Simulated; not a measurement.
### Question
Nb2O5 in space group C2/c (No. 15; Nb on 8f, O on 8f, O on 4e, O on 8f) is relaxed with PBEsol in a plane-wave PAW code. What lattice parameters of the conventional cell result?

### Answer
a = 12.787 Å, b = 4.886 Å, c = 5.552 Å, β = 104.4°.

### Question
Give the free coordinates with the occupied sites.

### Answer
In one choice of origin and axes:

```tsv
atom	site	symmetry	x	y	z
Nb	8f	1	0.3594	0.2586	0.2454
O	8f	1	0.2056	0.0704	0.1280
O	4e	2	0.0000	0.1058	0.7500
O	8f	1	0.3893	0.0520	0.5233
```

### Question
Is it a metal or does it have a gap at this level?

### Answer
A gap of 2.60 eV, indirect.

The workflow started from a Materials Project entry (that database holds measured and hypothetical structures alike); the Crystallography Open Database files this formula in space group No. 15, but the cells were not matched. Whether it is the stable phase at ambient conditions was not checked. Symmetry was held in the PBEsol relaxation; whether a distortion lowers the energy is not shown. No spin polarisation was allowed. Spin–orbit coupling is left out wherever it is not named.

Potentials: the later of the program's two PAW sets.
